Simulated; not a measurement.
Total density of states per atom from the unnamed program at the PBEsol level (PAW), in 0.25 eV bins, energy from the Fermi level:

```
E (eV) | states/eV/atom
    -7.85 | # 0.04
    -7.60 |  0.00
    -7.35 |  0.00
    -7.10 |  0.00
    -6.85 |  0.00
    -6.60 |  0.00
    -6.35 |  0.00
    -6.10 |  0.00
    -5.85 |  0.00
    -5.60 |  0.00
    -5.35 |  0.00
    -5.10 | # 0.03
    -4.85 | ##### 0.15
    -4.60 | ######### 0.28
    -4.35 | ########### 0.34
    -4.10 | ############## 0.41
    -3.85 | ################ 0.48
    -3.60 | ################### 0.57
    -3.35 | ######################### 0.75
    -3.10 | ########################## 0.79
    -2.85 | ########################## 0.80
    -2.60 | ######################### 0.78
    -2.35 | ######################### 0.75
    -2.10 | ######################### 0.77
    -1.85 | ######################### 0.75
    -1.60 | ######################### 0.75
    -1.35 | ######################### 0.75
    -1.10 | ###################### 0.66
    -0.85 | ################# 0.50
    -0.60 | ################ 0.48
    -0.35 | ##################### 0.64
    -0.10 | #################### 0.60
     0.15 | ################## 0.56
     0.40 | ################## 0.55
     0.65 | ################ 0.49
     0.90 | ############### 0.46
     1.15 | ################ 0.48
     1.40 | ################## 0.54
     1.65 | ################## 0.54
     1.90 | ################# 0.53
     2.15 | ################# 0.53
     2.40 | #################### 0.60
     2.65 | ####################### 0.69
     2.90 | ######################### 0.76
     3.15 | ############################## 0.91
     3.40 | ############################# 0.90
     3.65 | ########################### 0.82
     3.90 | ########################## 0.79
     4.15 | ####################### 0.70
     4.40 | ################# 0.51
     4.65 | ############### 0.46
```

Question: Pick the material that matches.
A) ZnS, zinc blende
B) Cr, bcc (W type)
C) Bi, P4/nmm (Bi on 2c)
D) Co, hcp (Mg type)

Answer: C, Bi, P4/nmm (Bi on 2c). Within 0.5 eV of the Fermi level: Bi 6p 91 %, Bi 6s 7 %. Projections are on Löwdin-orthogonalised atomic valence shells; empty p or d shells of many metals are not among them.

The first step of the workflow began from a Materials Project structure, measured or hypothetical; the Crystallography Open Database copy checked does not list it. It is not the phase usual at ambient conditions (space group No. 166). The PBEsol relaxation kept the symmetry of its start; of distortions, only those at the zone centre were tested. Spin–orbit coupling is left out wherever it is not named.

Potentials: the earlier of the program's two PAW sets. The files were generated under PBE; for other functionals the program regenerates the frozen cores, and for LDA and PBEsol the local potential too.
